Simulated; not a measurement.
TiSnO:
```cif
data_O2Sn2Ti2
_chemical_formula_sum 'Ti2 Sn2 O2'
_space_group_name_H-M_alt 'P 1'
_space_group_IT_number 1
_cell_length_a 3.91655
_cell_length_b 3.91655
_cell_length_c 6.75178
_cell_angle_alpha 90.000
_cell_angle_beta 90.000
_cell_angle_gamma 90.000
loop_
_space_group_symop_operation_xyz
  'x, y, z'
loop_
_atom_site_label
_atom_site_type_symbol
_atom_site_fract_x
_atom_site_fract_y
_atom_site_fract_z
_atom_site_occupancy
Ti1 Ti 0.00000 0.50000 0.66964 1
Ti2 Ti 0.50000 0.00000 0.33036 1
Sn1 Sn 0.00000 0.00000 0.00000 1
Sn2 Sn 0.50000 0.50000 0.00000 1
O1 O 0.50000 0.00000 0.58914 1
O2 O 0.00000 0.50000 0.41086 1
```

Relaxed with PBEsol.

Question: Decompose the optical modes at the zone centre into irreducible representations, and say which are infrared and Raman allowed.

Answer: Point group 4/mmm: Γ_opt = 2A1g + 2A2u + B1g + 3Eg + 2Eu. Infrared: A2u, Eu. Raman: A1g, B1g, Eg.

Question: Assign frequencies (DFPT, plane-wave PAW PBEsol).

Answer: Eu 300i, Eg 158i, B1g 57, Eu 127, A2u 182, Eg 214, A1g 237, Eg 251, A1g 673, A2u 687 cm⁻¹.

Subscripts of B labels follow the axes of the standard setting.

Space group P4/nmm. The start of the workflow was typed in or built on a structure type; neither database checked (COD, Materials Project) lists it. Whether it is the stable phase at ambient conditions was not checked. Symmetry was held in the PBEsol relaxation. At this level the phase is dynamically unstable (imaginary phonons). The workflow began spin-polarised and lost its moments. The compound may be a true metal, but semilocal functionals without U, or a wrong spin order, can also close a gap. As this level gives no gap, phonon frequencies hold no LO–TO term and depend on the k-mesh and smearing (Fermi–Dirac, 0.1 eV here). Scalar-relativistic: spin–orbit coupling is off unless named, which matters more the heavier the elements.

Potentials: the earlier of the program's two PAW sets. The files were generated under PBE; for other functionals the program regenerates the frozen cores, and for LDA and PBEsol the local potential too.
